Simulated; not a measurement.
Re3Pd, in the lowest of the structures calculated here: P6₃/mmc (No. 194), hP8; a = b = 5.4992 Å, c = 4.3927 Å, α = β = 90.00°, γ = 120.00°; Re 6h (0.161, 0.321, 0.250); Pd 2d (0.667, 0.333, 0.250). Calculation: PBEsol (plane waves to 420 eV, PAW, scalar-relativistic). Element references, the lowest calculated here: Pd (Fm-3m), Re (P6₃/mmc).

Total energies (eV/atom, σ → 0; comparable only within this code, potentials and settings):

```
phase            E (eV/atom)
---------------  -----------
Re3Pd (P6₃/mmc)    -9779.682
Pd (Fm-3m)         -6906.648
Re (P6₃/mmc)      -10737.248
```

What is the formation energy of this P6₃/mmc form of Re3Pd from the elements?

E_f = -9779.682 − [3 × (-10737.248) + 1 × (-6906.648)] / 4 = -0.08 eV/atom (-0.3 eV per formula unit).

Static energies, no anion corrections, no zero-point energy. Values are rounded to 0.01 eV/atom. Spin-orbit coupling is missing from these energies, which matters for elements this heavy. The compounds carry no spin polarisation.
